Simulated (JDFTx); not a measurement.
An input for JDFTx (a modified build) (CO2(110), vacuum; bohr, hartree) and the course of its log:

```
lattice \
  6.7205220420 0.0000000000 0.0000000000 \
  0.0000000000 12.4479472364 0.0000000000 \
  0.0000000000 0.0000000000 42.8967830290
coords-type Lattice
ion C 0.1772776916 0.5023185856 -0.1293877797 1
ion C 0.6399950252 -0.0065887103 -0.0425891178 1
ion C 0.0703292798 0.4934112897 0.0425891178 1
ion C 0.5330466134 0.0023185856 0.1293877797 1
ion O 0.0112117395 0.3941195927 -0.1608768413 1
ion O 0.3428469828 0.6120424029 -0.0978927709 1
ion O 0.4760572832 0.0924372134 -0.0769224530 1
ion O 0.8042302240 0.8918400000 -0.0088100310 0
ion O 0.9060940810 0.3918400000 0.0088100310 0
ion O 0.2342670218 0.5924372134 0.0769224530 1
ion O 0.3674773222 0.1120424029 0.0978927709 1
ion O 0.6991125655 0.8941195927 0.1608768413 1
ion-species pseudo/c_pbe_v1.2.upf
ion-species pseudo/o_pbe_v1.2.upf
elec-cutoff 20 100
elec-ex-corr gga-PBE
coulomb-interaction Slab 001
coulomb-truncation-embed 0 0 0
kpoint-folding 6 4 1
elec-smearing Fermi 0.003
lcao-params 10
elec-n-bands 39
converge-empty-states yes
electronic-scf nIterations 100 energyDiffThreshold 1e-07
ionic-minimize nIterations 10 energyDiffThreshold 1e-5 knormThreshold 4e-4
dump-name vac.$VAR
dump End State Ecomponents EigStats BandEigs Forces ElecDensity IonicPositions Fillings Kpoints Dtot
```

```
[the ionic steps are shown, and the last electronic cycles]
IonicMinimize: Iter:   0  F: -151.529623871561398  |grad|_K:  1.595e-03
IonicMinimize: Iter:   1  F: -151.529640730418663  |grad|_K:  2.125e-03  alpha:  1.000e+00  linmin:  3.978e-01
IonicMinimize: Iter:   2  F: -151.529664064280041  |grad|_K:  9.205e-04  alpha:  1.000e+00  linmin: -6.881e-01
IonicMinimize: Iter:   3  F: -151.529679369170822  |grad|_K:  6.789e-04  alpha:  1.000e+00  linmin: -4.767e-01
IonicMinimize: Iter:   4  F: -151.529694099082406  |grad|_K:  8.527e-04  alpha:  1.000e+00  linmin: -2.511e-01
IonicMinimize: Iter:   5  F: -151.529710691080027  |grad|_K:  8.389e-04  alpha:  1.000e+00  linmin: -2.264e-01
IonicMinimize: Iter:   6  F: -151.529727692859552  |grad|_K:  1.003e-03  alpha:  1.000e+00  linmin: -5.348e-03
IonicMinimize: Iter:   7  F: -151.529741217376397  |grad|_K:  1.109e-03  alpha:  1.000e+00  linmin:  1.360e-03
IonicMinimize: Iter:   8  F: -151.529758564414976  |grad|_K:  1.006e-03  alpha:  1.000e+00  linmin: -2.041e-01
IonicMinimize: Iter:   9  F: -151.529808697793356  |grad|_K:  9.829e-04  alpha:  1.000e+00  linmin: -2.166e-01
SCF: Cycle: 20   F: -151.529969718282359   dF: -8.685e-08   |Residual|: 7.271e-05   |deigs|: 7.838e-05
	FillingsUpdate:  mu: -0.172293045  nElectrons: 64.000000
SCF: Cycle: 21   F: -151.529969736929104   dF: -1.865e-08   |Residual|: 3.533e-05   |deigs|: 6.074e-05
SCF: Converged (|Delta E|<1.000000e-07 for 2 iters).
IonicMinimize: Iter:  10  F: -151.529969736929104  |grad|_K:  1.828e-03  alpha:  1.000e+00  linmin: -5.978e-02
IonicMinimize: None of the convergence criteria satisfied after 10 iterations.
```

This run gave no converged result. The electrons converged at the last geometry, but the relaxation ended without meeting its force or energy threshold; the structure isn't a minimum.
